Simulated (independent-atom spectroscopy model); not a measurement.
# Microprobe k-ratios of CaB₂H₄O₆

Material: CaB₂H₄O₆, density 2.451 g/cm³ (from a DFT-relaxed cell). k-ratios are calculated against notional pure-element standards by Monte Carlo with 8000 tracks; absorption is included, secondary fluorescence is not, and H to Be give no line. Absorption of lines under 1 keV comes from tables that are poor there, so their k-ratios are uncertain by tens of per cent; lines near an edge of the matrix are ill-defined too.

Beam 20 keV at normal incidence, take-off angle 40°.

```csv
line,mass share (%),k-ratio,k / mass fraction,escaping fraction,mean depth (nm)
Ca Kα,24.8,0.222,0.90,0.95,1100
B Kα,13.4,0.0430,0.32,0.05,1400
O Kα,59.4,0.132,0.22,0.12,1400
```

Run: 0.77 s of CPU time on 1 thread of Intel(R) Xeon(R) Processor @ 2.60GHz (shared host), peak memory 0.87 GiB. The time includes the standards where they had not yet been cached.
